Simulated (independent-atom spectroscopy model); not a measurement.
Simulated ion backscattering from a thin film (Rutherford cross sections with L'Ecuyer screening, mean atomic weights, no energy loss or resonances); ideal resolution, and atoms about as light as the ion give no peak. Conditions: 2 MeV ⁴He ions, scattering angle 150°.

Problem. Which composition gives this spectrum?

```
energy (keV)  relative intensity
        1252                12.1
        1310                 5.5
        1638                10.5
        1799               100.0
```

In this model the signal per atom, relative to the largest, is 0.0723 for the peak at 1252, 0.0821 for the peak at 1310, 0.314 for the peak at 1638, 1.00 for the peak at 1799.

A. Pr₂AsS₁₀Cl₂
B. Pr₃AsS₅Cl₂
C. Pr₂As₃S₃Cl
D. Pr₂As₂S₇Cl

Solution. B. Assignments: 1252 S, 1310 Cl, 1638 As, 1799 Pr. Intensity over signal per atom gives S 12.1/0.0723 ≈ 170, Cl 5.5/0.0821 ≈ 67, As 10.5/0.314 ≈ 33, Pr 100.0/1.00 ≈ 100, in the ratio 5 : 2 : 1 : 3.
